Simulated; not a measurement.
YbTl:
```yaml
crystal:
  lattice:
    - [3.79921, 0.00000, 0.00000]
    - [0.00000, 3.79921, 0.00000]
    - [0.00000, 0.00000, 3.79921]
  atoms:
    - { symbol: Yb, position: [0.50000, 0.50000, 0.50000] }
    - { symbol: Tl, position: [0.00000, 0.00000, 0.00000] }
```

Relaxed with r²SCAN. Special points in fractions of this cell's reciprocal vectors: Γ (0.000, 0.000, 0.000); X (0.000, 0.500, 0.000); M (0.500, 0.500, 0.000); R (0.500, 0.500, 0.500).

Task: List the band energies nearest the Fermi level at these points for plane-wave PAW r²SCAN.

Result: In eV from the Fermi level; about four levels below and three above (degenerate sets whole), none deeper than 8.9 eV; points with the same levels are listed once.

| k | below | above |
|---|---|---|
| Γ | -0.38 -0.38 -0.38 -0.32 | 1.26 1.26 3.43 3.43 3.43 |
| X | -0.36 -0.36 -0.36 -0.32 -0.29 -0.29 | 1.57 1.73 1.73 |
| M | -0.33 -0.29 -0.28 -0.28 | 0.64 4.12 4.12 |
| R | -0.34 -0.34 -0.34 -0.21 | 4.71 4.71 4.71 |

Space group Pm-3m (CsCl type). The workflow started from an entry of the Crystallography Open Database (COD). Its standing as an ambient phase is unchecked. Symmetry was held in the r²SCAN relaxation; whether a distortion lowers the energy is not shown. The workflow began spin-polarised and lost its moments. The 4f shell is in the valence and comes out nearly full (about 13.8 electrons), as in divalent, non-magnetic Yb. No Hubbard U is applied. Scalar-relativistic: spin–orbit coupling is off unless named, which matters more the heavier the elements.

Potentials: the later of the program's two PAW sets.
